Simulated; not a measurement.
Mg:
```
Mg
1.0
    1.59130     0.91874     7.69733
   -1.59130     0.91874     7.69733
    0.00000    -1.83748     7.69733
Mg
3
Direct
  0.00000   0.00000   0.00000
  0.22202   0.22202   0.22202
  0.77798   0.77798   0.77798
```

Relaxed with r²SCAN+D4. Special points in fractions of this cell's reciprocal vectors: Γ (0.000, 0.000, 0.000); T (0.500, 0.500, 0.500); H2 (0.824, 0.176, 0.500); H0 (0.500, -0.176, 0.176); L (0.500, 0.000, 0.000); S0 (0.338, -0.338, 0.000); S2 (0.662, 0.000, 0.338); F (0.500, 0.000, 0.500).

Problem. List the band energies nearest the Fermi level at these points for the unnamed program at the r²SCAN+D4 level (PAW).

Solution. In eV from the Fermi level; about four levels below and three above (degenerate sets whole), none deeper than 8.9 eV; points with the same levels are listed once.

```
k                     below                  above
--  -----------------------  ---------------------
Γ         -7.46 -4.78 -4.77  2.96 2.97 11.95 11.95
T   -6.79 -6.77 -1.87 -1.10  8.40 8.42 11.78 11.78
H2  -0.60 -0.46 -0.35 -0.35         0.93 2.01 2.96
L   -2.33 -2.16 -0.93 -0.02         1.07 1.40 6.09
S0  -0.64 -0.44 -0.42 -0.02         0.65 2.23 2.53
F   -2.11 -1.97 -1.49 -0.73         2.05 2.47 4.71
```

Space group R-3m (9R (Sm type)). The workflow started from a Materials Project entry (that database holds measured and hypothetical structures alike); the Crystallography Open Database copy checked does not list it. It is not the phase usual at ambient conditions (space group No. 194). The r²SCAN+D4 relaxation kept the symmetry of its start; its stability against distortions is not shown here. The pairwise dispersion correction was not fitted to metals.

Potentials: the later of the program's two PAW sets.
